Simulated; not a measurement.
**Data sheet: SnPbS₂ (DFT)**

SnPbS₂:
```cif
data_Pb3S6Sn3
_chemical_formula_sum 'Sn3 Pb3 S6'
_space_group_name_H-M_alt 'R-3m :H'
_space_group_IT_number 166
_space_group_name_Hall '-R 3 2"'
_cell_length_a 4.11586
_cell_length_b 4.11586
_cell_length_c 20.17341
_cell_angle_alpha 90.000
_cell_angle_beta 90.000
_cell_angle_gamma 120.000
loop_
_atom_site_label
_atom_site_type_symbol
_atom_site_symmetry_multiplicity
_atom_site_Wyckoff_symbol
_atom_site_fract_x
_atom_site_fract_y
_atom_site_fract_z
_atom_site_occupancy
Sn1 Sn 3 b 0.00000 0.00000 0.50000 1
Pb1 Pb 3 a 0.00000 0.00000 0.00000 1
S1 S 6 c 0.00000 0.00000 0.24702 1
```
(The calculation used a cell of 4 atoms; values per cell refer to that cell.)

Space group R-3m (No. 166); conventional cell a = b = 4.1159 Å, c = 20.1734 Å, α = β = 90.00°, γ = 120.00°.

Method: PBEsol in a plane-wave PAW code. Geometry: relaxed at this level of theory. Other levels are named where they apply.

### Cell and energy

| Quantity | Result |
|---|---|
| Volume per atom | 24.66 Å³ |
| Density | 6.57 g/cm³ |
| Formation energy from the elements (no fitted shifts) | -47 kJ/mol-atom |

### Electronic structure

| Quantity | Value |
|---|---|
| Electronic character | no gap, with almost no states at the Fermi level (zero-gap or semimetallic) |
| Density of states at the Fermi level | 0.00 states/eV per atom (mean over ±0.08 eV) |
| HSE06 gap on the PBEsol cell | 0.05 eV (a hybrid on a coarse mesh can open a false gap in a semimetal) |
| Gap with spin–orbit coupling | about 0.31 eV on the mesh and path |

### Mechanics

| Item | Result |
|---|---|
| Bulk modulus (Birch–Murnaghan fit) | 59.8 GPa |
| Pressure derivative B′ | 4.2 |

### Phonons

| Quantity | Result |
|---|---|
| Highest zone-centre frequency | 227 cm⁻¹ |
| Zone-centre stability | no imaginary mode at Γ |

The workflow started from a Materials Project entry (that database holds measured and hypothetical structures alike); the Crystallography Open Database copy checked does not list it. With Sn and Pb taken as one species the cell has the higher symmetry Fm-3m, so it may be an ordered model of a mixed-site phase. Its standing as an ambient phase is unchecked. The PBEsol relaxation kept the symmetry of its start. As this level gives no gap, phonon frequencies hold no LO–TO term and depend on the k-mesh and smearing (Fermi–Dirac, 0.1 eV here). The references are the lowest solids computed at this level, not always the standard phases. Spin–orbit coupling is left out wherever it is not named.

Potentials: the later of the program's two PAW sets.
